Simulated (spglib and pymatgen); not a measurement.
This cell was written in a non-standard basis with a shifted origin.

```
K2PtC2
1.0
    1.15920     3.28424     3.77790
    2.79187     6.74685     0.26679
   -6.31567    -3.39784     1.39739
C K Pt
2 2 1
Cartesian
 -3.97889   1.46656   4.85602
 -2.74495   4.08353   2.20239
 -0.96025   4.81166   4.51616
  0.55209   4.13630   1.14489
 -3.36192   2.77505   3.52920
```

Q: What is the symmetry of this crystal? Give space group, standard cell and sites.

A: Trigonal, point group -3m, Pearson symbol hP5; the primitive cell holds 5 atoms. Sites, in one of the equivalent choices of origin:

Space group P-3m1 (No. 164); a = 5.1383 Å, b = 5.1383 Å, c = 5.1945 Å, α = 90.00°, β = 90.00°, γ = 120.00°

```csv
atom,site,symmetry,x,y,z
K,2d,3m.,0.6667,0.3333,0.2218
Pt,1b,-3m.,0.0000,0.0000,0.5000
C,2c,3m.,0.0000,0.0000,0.1221
```

The structure is the DFT-relaxed one (GGA, GGA+U or r2SCAN) of Materials Project entry mp-976876. By spglib and pymatgen, symprec 0.01 Å.
